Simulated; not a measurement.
A run. Input:

Input:
```yaml
crystal:
  lattice:
    - [-2.305, 2.305, 2.305]
    - [2.305, -2.305, 2.305]
    - [2.305, 2.305, -2.305]
  atoms:
    - { symbol: Eu, position: [0.0, 0.0, 0.0], spin: 7.0 }
kpoints:
  mp_grid: { grid: [10, 10, 10] }
basis: { xc_grid: 2 }
hamiltonian:
  xc: lda
  pseudopotentials: { kind: paw }
magnetization: { spin_polarized: true }
scf:
  occupations: { method: gaussian, width: 0.1 }
relax:
  f_tol: 0.02
  max_steps: 150
  cell: {}
output: { eigenvalues: true, populations: true }
```

Output (shortened):

```
Eu: projections on atomic orbitals take those of the free atom [Kr 4d10] 4f7 5s2 5p6 5d0 6s2, of charge +0.00 (hamiltonian.pseudopotentials.projection_atoms) …
Pseudopotential: Eu, paw, valence charge 17
Functional definition: SPW92
Crystal: 1 atoms, lattice volume = 48.986 Å³
Basis set: ecut = 420 eV, 959 PW (Γ), exchange–correlation on 54×54×54 points (8 copies of the dense FFT grid, shifted against one another)
Bands: 16, of which v1, the nominal top of the filled ones, is band 9 counted from 1 (8 counted from 0)
Symmetry: 48 space group operations
Space group: Im-3m (ITA 229), of the structure as read, at distance tolerance 3.7e-5 Å
k-points: 47 of 1000
Starting moments: Σ|m| = 7 μB on 1 of 1 site
Mixer restart at iter 1: flushing history
spin=Collinear: Kerker preconditioning applied to the charge; magnetization (m = ρ↑ − ρ↓) channel mixes plain (no charge-response kernel on spin).
the search or the solves at the SCF's close seem to have found levels that the self-consistency loop had missed (the run counts 2) …
SCF 1 converged in 10 iterations: F = -8565.428667 eV  dr2 = 5.89e-8
relax step   1: F+E_penalty+E_count = -8565.42866738 eV  Δ(F+E_penalty+E_count) = +0.000e0 eV  max|allowed force component| = 0.000e0 eV/Å  Δτ_max = 0.0000 Å  P = -3.590 GPa  Ω = 48.986 Å³  (10 SCF iters, dr2 threshold 1.00e-7 eV, accepted)
Crystal: 1 atoms, lattice volume = 44.511 Å³
Basis set: ecut = 420 eV, 887 PW (Γ), exchange–correlation on 54×54×54 points (8 copies of the dense FFT grid, shifted against one another)
Starting moments: Σ|m| = 7 μB on 1 of 1 site; this step starts from the density that it was given
spin=Collinear: Kerker preconditioning applied to the charge; magnetization (m = ρ↑ − ρ↓) channel mixes plain (no charge-response kernel on spin).
Mixer restart at iter 4: flushing history
the search or the solves at the SCF's close seem to have found levels that the self-consistency loop had missed (the run counts 1) …
SCF 2 converged in 11 iterations: F = -8565.524991 eV  dr2 = 4.68e-10
relax step   2: F+E_penalty+E_count = -8565.52499115 eV  Δ(F+E_penalty+E_count) = -9.632e-2 eV  max|allowed force component| = 0.000e0 eV/Å  Δτ_max = 0.0000 Å  P = -3.081 GPa  Ω = 44.511 Å³  energy of the carried Pulay correction = +2.331e-3 eV  (11 SCF …
Crystal: 1 atoms, lattice volume = 38.123 Å³
Basis set: ecut = 420 eV, 767 PW (Γ), exchange–correlation on 54×54×54 points (8 copies of the dense FFT grid, shifted against one another)
spin=Collinear: Kerker preconditioning applied to the charge; magnetization (m = ρ↑ − ρ↓) channel mixes plain (no charge-response kernel on spin).
Mixer restart at iter 2: flushing history
SCF 3 converged in 11 iterations: F = -8565.624833 eV  dr2 = 4.36e-10
relax step   3: F+E_penalty+E_count = -8565.62483265 eV  Δ(F+E_penalty+E_count) = -9.984e-2 eV  max|allowed force component| = 0.000e0 eV/Å  Δτ_max = 0.0000 Å  P = -1.482 GPa  Ω = 38.123 Å³  energy of the carried Pulay correction = +6.430e-3 eV  (11 SCF …
Crystal: 1 atoms, lattice volume = 33.666 Å³
Basis set: ecut = 420 eV, 675 PW (Γ), exchange–correlation on 54×54×54 points (8 copies of the dense FFT grid, shifted against one another)
spin=Collinear: Kerker preconditioning applied to the charge; magnetization (m = ρ↑ − ρ↓) channel mixes plain (no charge-response kernel on spin).
SCF 4 converged in 11 iterations: F = -8565.641343 eV  dr2 = 4.27e-10
relax step   4: F+E_penalty+E_count = -8565.64134325 eV  Δ(F+E_penalty+E_count) = -1.651e-2 eV  max|allowed force component| = 0.000e0 eV/Å  Δτ_max = 0.0000 Å  P = +0.723 GPa  Ω = 33.666 Å³  energy of the carried Pulay correction = +1.004e-2 eV  (11 SCF …
Crystal: 1 atoms, lattice volume = 35.008 Å³
spin=Collinear: Kerker preconditioning applied to the charge; magnetization (m = ρ↑ − ρ↓) channel mixes plain (no charge-response kernel on spin).
SCF 5 converged in 11 iterations: F = -8565.642910 eV  dr2 = 1.20e-13
relax step   5: F+E_penalty+E_count = -8565.64290982 eV  Δ(F+E_penalty+E_count) = -1.567e-3 eV  max|allowed force component| = 0.000e0 eV/Å  Δτ_max = 0.0000 Å  P = -0.050 GPa  Ω = 35.008 Å³  energy of the carried Pulay correction = +8.872e-3 eV  (11 SCF …
Crystal: 1 atoms, lattice volume = 35.008 Å³
Basis set: ecut = 420 eV, 675 PW (Γ), exchange–correlation on 48×48×48 points (8 copies of the dense FFT grid, shifted against one another)
spin=Collinear: Kerker preconditioning applied to the charge; magnetization (m = ρ↑ − ρ↓) channel mixes plain (no charge-response kernel on spin).
SCF 6 converged in 11 iterations: F = -8565.638510 eV  dr2 = 2.26e-13
relax step   6: F+E_penalty+E_count = -8565.63850993 eV  Δ(F+E_penalty+E_count) = +4.400e-3 eV  max|allowed force component| = 0.000e0 eV/Å  Δτ_max = 0.0000 Å  P = -0.183 GPa  Ω = 35.008 Å³  stress off target by 1.83e-1 GPa  SCF on the basis re-selected at …
Crystal: 1 atoms, lattice volume = 34.700 Å³
spin=Collinear: Kerker preconditioning applied to the charge; magnetization (m = ρ↑ − ρ↓) channel mixes plain (no charge-response kernel on spin).
SCF 7 converged in 7 iterations: F = -8565.638869 eV  dr2 = 3.96e-8
relax step   7: F+E_penalty+E_count = -8565.63886855 eV  Δ(F+E_penalty+E_count) = -3.586e-4 eV  max|allowed force component| = 0.000e0 eV/Å  Δτ_max = 0.0000 Å  P = -0.021 GPa  Ω = 34.700 Å³  energy of the carried Pulay correction = +1.631e-4 eV  (7 SCF iters, …
Crystal: 1 atoms, lattice volume = 34.700 Å³
spin=Collinear: Kerker preconditioning applied to the charge; magnetization (m = ρ↑ − ρ↓) channel mixes plain (no charge-response kernel on spin).
SCF 8 converged in 9 iterations: F = -8565.638704 eV  dr2 = 1.22e-13
relax step   8: F+E_penalty+E_count = -8565.63870373 eV  Δ(F+E_penalty+E_count) = +1.648e-4 eV  max|allowed force component| = 0.000e0 eV/Å  Δτ_max = 0.0000 Å  P = -0.020 GPa  Ω = 34.700 Å³  stress off target by 2.00e-2 GPa  SCF on the basis re-selected at …
the relaxation's final electronic state is not compared with the one that a single-point calculation of its input finds at the relaxed geometry …
SCF converged after 9 iterations
Magnetization: 7.1900 μB (12.0950 up, 4.9050 down)
Absolute magnetization: 7.1900 μB (∫|ρ↑−ρ↓|, with the PAW one-centre terms)
Spin contamination: 0.0048 ħ² per cell (⟨S²⟩ above its minimum at these occupations)
Per-site moments (μB) at R_I (Å): [(6.940397706311073, 1.4680503919342418)]
Free energy (F): -8565.638704 eV
Harris-Foulkes:  -8565.638704 eV  (|F-HF|=1.82e-12)
Internal energy: -8565.632164 eV  (E = F + TS)
E sigma→0 (E₀):  -8565.635434 eV
Entropy (-TS):   -0.006540 eV (-6.540 meV/atom)
Fermi energy:    11.100437 eV
--- Per-component energies (eV) ---
  E_band       = -11.061369
  E_kinetic    = 354.213002
  E_local      = -1968.713879  (includes V_loc(G=0)·N_el)
  E_nonlocal   = 475.845185
  E_hartree    = 777.677344
  E_xc         = -176.463896
  E_vxc        = -203.472556  (∫ρ·V_xc dr)
  E_paw        = -6186.673398  (= ΣΔE_a)
  E_vpaw       = -224.287827  (= ΣTr[D̂ρ^β])
  E_aug_tail   =  0.000000  (compensation charges beyond the density's cutoff)
  E_ewald      = -1842.651410
  E_core_change = 1.134888  (= ΣΔE_core)
  E_smearing   = -0.006540  (= −TS)
  E_closure    =  0.000000  (closes the sum)
  Σ components = -8565.638704   (vs F -8565.638704, Δ=0.00e0)
--- Forces (eV/Å), atoms counted from 1 ---
  atom   1  Eu     0.00000000     0.00000000     0.00000000
  max |Σ_I F_I| component: 0.0 eV/Å
--- Stress (GPa, compression-positive) ---
       -0.020047       0.000000       0.000000
        0.000000      -0.020047       0.000000
        0.000000       0.000000      -0.020047
  P = ⅓ Tr σ = -0.0200 GPa (-0.200 kbar)
--- Band table (eV; the first three rows and the last of 94) ---
  k-point 0 ↑: bands = ["-30.3194", "-8.6870", "-8.6870", "-8.6870", "6.5468", "10.4940", "10.4940", "10.4940", "10.7548", "10.7548", "10.7548", "10.8167", "12.9974", "12.9974", "12.9974", "15.1542"]
  k-point 1 ↑: bands = ["-30.3117", "-8.7722", "-8.7127", "-8.6876", "6.8346", "10.4878", "10.4987", "10.5032", "10.7351", "10.7397", "10.7466", "10.7899", "12.8079", "12.9307", "13.3262", "14.8805"]
  k-point 2 ↑: bands = ["-30.2915", "-8.9878", "-8.7792", "-8.6893", "7.6014", "10.4764", "10.5077", "10.5325", "10.6773", "10.6921", "10.7316", "10.7771", "12.3626", "12.5788", "14.2359", "14.7185"]
  k-point 46 ↓: bands = ["-27.2304", "-7.0551", "-7.0551", "-7.0551", "10.3388", "10.3388", "14.8426", "14.8426", "14.8426", "14.8533", "15.3277", "15.3277", "15.3277", "18.7331", "18.7331", "18.7331"]
--- Relaxed structure (6 steps of the walk, 6 accepted, 2 SCFs on fresh bases) ---
  F+E_penalty+E_count = -8565.63870373 eV   max|allowed force component| = 0.000e0 eV/Å   (the final SCF, on the basis selected at the relaxed cell)
  cell:  # Å, volume = 34.7000 Å³
    - [-2.054737670223443, 2.054737670223443, 2.054737670223443]
    - [2.054737670223443, -2.054737670223443, 2.054737670223443]
    - [2.054737670223443, 2.054737670223443, -2.054737670223443]
  atoms:
    - { symbol: Eu, position: [0.0, 0.0, 0.0] }
--- Löwdin populations: 1 site ---
  site symbol       q [e]    m [muB]
     0     Eu     16.9891     7.1854
  spilling = 0.000640 (of n_electrons = 17.000000)
```

Cost: roughly 50 core-seconds on shared cores.

The LDA relaxation kept the symmetry of its start. The runs shown start from the moments given; the last run of the workflow is ferromagnetic, chosen from 3 collinear starts compared on coarse meshes (ties went to the first, and starts can fall back to one state), not a proven ground state. Textbook magnetic order: helical. The 4f shell is in the valence, and the state reached may lie above the lowest one. No Hubbard U is applied. Spin–orbit coupling is left out wherever it is not named.

Potentials: the later of the program's two PAW sets.

The program is a plane-wave DFT code.
